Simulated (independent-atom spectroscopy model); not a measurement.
Simulated ion backscattering from a thin film (Rutherford cross sections with L'Ecuyer screening, mean atomic weights, no energy loss or resonances); ideal resolution, and atoms about as light as the ion give no peak. Conditions: 0.3 MeV ¹H ions, scattering angle 160°.

Question: Which composition gives this spectrum?

```
energy (keV)  relative intensity
       234.9                 7.6
       282.1               100.0
```

In this model the signal per atom, relative to the largest, is 0.0765 for the peak at 234.9, 1.00 for the peak at 282.1.

A. Cu₂O₃
B. Cu₃O
C. CuO
D. Cu₂O

Answer: C. Assignments: 234.9 O, 282.1 Cu. Intensity over signal per atom gives O 7.6/0.0765 ≈ 100, Cu 100.0/1.00 ≈ 100, in the ratio 1 : 1.
